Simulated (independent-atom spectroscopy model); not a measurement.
**X-ray reflectivity of Pd / Si**

Calculated: specular X-ray reflectivity by Parratt recursion with Névot-Croce roughness and Henke factors; no beam divergence or background; θ is the grazing angle of incidence, not 2θ. Photon energy 17479.3 eV; layers from the top.

| layer | density (g/cm³) | thickness (nm) | roughness of its top (nm) |
| --- | --- | --- | --- |
| Pd | 11.94 | 15.1 | 0.6 |
| Si | 2.33 | substrate | 0.12 |

(θ (°), log₁₀ R): (0.080, -0.01), (0.110, -0.01), (0.140, -0.02), (0.170, -0.03), (0.200, -0.08), (0.230, -0.45), (0.260, -1.53), (0.290, -1.04), (0.320, -1.65), (0.350, -2.79), (0.380, -1.79), (0.410, -1.91), (0.440, -2.78), (0.470, -3.07), (0.500, -2.39), (0.530, -2.49), (0.560, -3.24), (0.590, -3.73), (0.620, -2.94), (0.650, -2.94), (0.680, -3.45), (0.710, -4.27), (0.740, -3.46), (0.770, -3.33), (0.800, -3.63), (0.830, -4.30), (0.860, -3.95), (0.890, -3.71), (0.920, -3.84), (0.950, -4.27), (0.980, -4.33), (1.010, -4.07), (1.040, -4.08), (1.070, -4.34), (1.100, -4.54), (1.130, -4.40), (1.160, -4.34), (1.190, -4.47), (1.220, -4.65), (1.250, -4.66)

The reflectivity stays below one half from 0.23° on. Away from its ends the grid shows 8 minima deeper than 0.02 in log₁₀ R, and log₁₀ R is -4.7 at 1.25°.
